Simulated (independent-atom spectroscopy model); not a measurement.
X-ray reflectivity of SiC / Pt / SnO₂ / Sn / Si

Simulated: specular X-ray reflectivity by Parratt recursion with Névot-Croce roughness and Henke factors; no beam divergence or background; θ is the grazing angle of incidence, not 2θ. Photon energy 17479.3 eV; layers from the top.

```
layer  density (g/cm³)  thickness (nm)  roughness of its top (nm)
  SiC             3.04            13.4                       0.36
   Pt            20.35            23.9                       0.31
 SnO₂             6.31            17.4                       0.75
   Sn             6.56            20.9                       0.25
   Si             2.33       substrate                       0.53
```

(θ (°), log₁₀ R): (0.060, 0.00), (0.070, 0.00), (0.080, 0.00), (0.090, 0.00), (0.100, -0.01), (0.110, -0.01), (0.120, -0.01), (0.130, -0.02), (0.140, -0.03), (0.150, -0.06), (0.160, -0.09), (0.170, -0.11), (0.180, -0.11), (0.190, -0.10), (0.200, -0.10), (0.210, -0.11), (0.220, -0.12), (0.230, -0.15), (0.240, -0.20), (0.250, -0.27), (0.260, -0.38), (0.270, -0.55), (0.280, -0.74), (0.290, -0.81), (0.300, -0.88), (0.310, -1.11), (0.320, -1.20), (0.330, -1.17), (0.340, -1.17), (0.350, -1.31), (0.360, -1.69), (0.370, -1.84), (0.380, -1.85), (0.390, -1.79), (0.400, -1.74), (0.410, -1.90), (0.420, -2.14), (0.430, -2.23), (0.440, -2.32), (0.450, -2.04), (0.460, -1.88), (0.470, -1.96), (0.480, -2.07), (0.490, -2.27), (0.500, -2.65), (0.510, -2.51), (0.520, -2.44), (0.530, -2.51), (0.540, -2.48), (0.550, -2.55), (0.560, -2.84), (0.570, -2.98), (0.580, -2.90), (0.590, -2.89), (0.600, -2.62), (0.610, -2.50), (0.620, -2.63), (0.630, -2.73), (0.640, -2.86), (0.650, -3.19)

The reflectivity stays below one half from 0.26° on. Away from its ends the grid shows 6 minima deeper than 0.02 in log₁₀ R, and log₁₀ R is -3.2 at 0.65°. Above the critical angle this step would barely resolve the fastest fringes.
